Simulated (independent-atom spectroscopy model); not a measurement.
# X-ray reflectivity of TiN / WS₂ / Nb₂O₅ / Ag / SiO₂

Calculated: specular X-ray reflectivity by Parratt recursion with Névot-Croce roughness and Henke factors; no beam divergence or background; θ is the grazing angle of incidence, not 2θ. Photon energy 8047.8 eV; layers from the top.

```
layer  density (g/cm³)  thickness (nm)  roughness of its top (nm)
  TiN              5.2            2.86                       0.87
  WS₂             7.39            8.09                        0.7
Nb₂O₅             4.39            6.01                       0.33
   Ag            10.15            8.34                        0.6
 SiO₂              2.2       substrate                       0.16
```

(θ (°), log₁₀ R): (0.090, -0.02), (0.130, -0.02), (0.170, -0.03), (0.210, -0.05), (0.250, -0.06), (0.290, -0.09), (0.330, -0.17), (0.370, -1.02), (0.410, -0.44), (0.450, -0.44), (0.490, -0.83), (0.530, -1.39), (0.570, -1.39), (0.610, -1.77), (0.650, -2.97), (0.690, -2.29), (0.730, -2.26), (0.770, -2.77), (0.810, -2.57), (0.850, -2.28), (0.890, -2.35), (0.930, -2.59), (0.970, -2.57), (1.010, -2.51), (1.050, -2.70), (1.090, -3.36), (1.130, -5.05), (1.170, -3.54), (1.210, -3.40), (1.250, -3.38), (1.290, -3.15), (1.330, -3.03), (1.370, -3.13), (1.410, -3.48), (1.450, -3.84), (1.490, -3.64), (1.530, -3.55), (1.570, -3.70), (1.610, -4.04), (1.650, -4.23)

The reflectivity stays below one half from 0.37° on. Away from its ends the grid shows 6 minima deeper than 0.02 in log₁₀ R, and log₁₀ R is -4.2 at 1.65°.
